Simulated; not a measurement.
A: SiC (zinc blende), a = 4.356 Å, b = 4.356 Å, c = 4.356 Å, α = 90.00°, β = 90.00°, γ = 90.00°
B: C (diamond), a = b = c = 3.5603 Å, α = β = γ = 90.00°
C: KNbO3 (cubic perovskite), a = 3.9962 Å, b = 3.9962 Å, c = 3.9962 Å, α = 90.00°, β = 90.00°, γ = 90.00°

Scan: energy over volume and axial ratio (atoms clamped). One method and one kind of scan serve all of them; meshes and ranges differ. All were relaxed with their symmetry unable to fall. KNbO3 is run without spin polarisation. This is a high-temperature form of KNbO3.

Q: Put the candidates in order of shear modulus C′ = (C11 − C12)/2 (fitted), lowest first, for r2SCAN (plane waves to 500 eV, PAW, scalar-relativistic).

A: A (140 GPa), C (172 GPa), B (496 GPa)

(Under strain, the slope of the energy per volume gives the stress and its curvature an elastic modulus.)
